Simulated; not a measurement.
# PtS2 and its competing phases

All numbers below come from DFT PBE, scalar-relativistic, plane waves, PAW. Settings: cutoff 420 eV, Γ-centred meshes spaced at most about 0.3 Å⁻¹, and about 0.25 Å⁻¹ or finer for metals (2π included), Gaussian smearing. No spin polarisation.

The zero of energy is the elements' standard structures at the same level; no fitted shifts are applied.

These are static total energies at zero pressure. No dispersion correction is applied, so the spacing and binding between layers, chains or molecules are poorly described (P-3m1), and this can change margins and order among such cells. These runs have no spin–orbit coupling, which can matter for Pt. The reference form of S is held partly by dispersion forces, which this level lacks.

The competitors are the elements and 2 reference phases of this chemical system (from databases or known types: PtS, PtS2), relaxed at the same level; other known phases may be missing.

The candidate was reached from: random cell.

```
Pt S
1.0
     2.60165   -4.08535    0.00000
     2.60165    4.08535    0.00000
     0.00000    0.00000    2.69187
Pt S
1 2
Direct
  0.50000 0.50000 0.50000
  0.00000 0.50000 0.50000
  0.50000 0.00000 0.50000
```

Problem. Is it stable, and against what?

Solution. Not the lowest form: another structure of the same formula lies lower. Its formation energy is 0.320 eV/atom. The lowest competing phase at this composition is this:

```
phase      space group  source  share of atoms  ΔE_f (eV/atom)
 PtS2  P-3m1 (No. 164)     COD          1.0000          -0.374
```

The candidate lies 0.69 eV/atom above this phase. The candidate matches no cell in the subsets of the Crystallography Open Database and the Materials Project at hand. The margin is far too high for a likely synthesis.
